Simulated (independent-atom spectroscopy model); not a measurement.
Simulated ion backscattering from a thin film (Rutherford cross sections with L'Ecuyer screening, mean atomic weights, no energy loss or resonances); ideal resolution, and atoms about as light as the ion give no peak. Conditions: 2 MeV ⁴He ions, scattering angle 170°.

**Question.** Which composition gives this spectrum?

| energy (keV) | relative intensity |
| --- | --- |
| 856 | 5.0 |
| 1775 | 100.0 |
| 1854 | 75.4 |

In this model the signal per atom, relative to the largest, is 0.0109 for the peak at 856, 0.442 for the peak at 1775, 1.00 for the peak at 1854.

A. Cs₂BiF₄
B. CsBiF₆
C. Cs₃BiF₆
D. Cs₂Bi₂F₇

**Answer.** C. Assignments: 856 F, 1775 Cs, 1854 Bi. Intensity over signal per atom gives F 5.0/0.0109 ≈ 450, Cs 100.0/0.442 ≈ 230, Bi 75.4/1.00 ≈ 75, in the ratio 6 : 3 : 1.
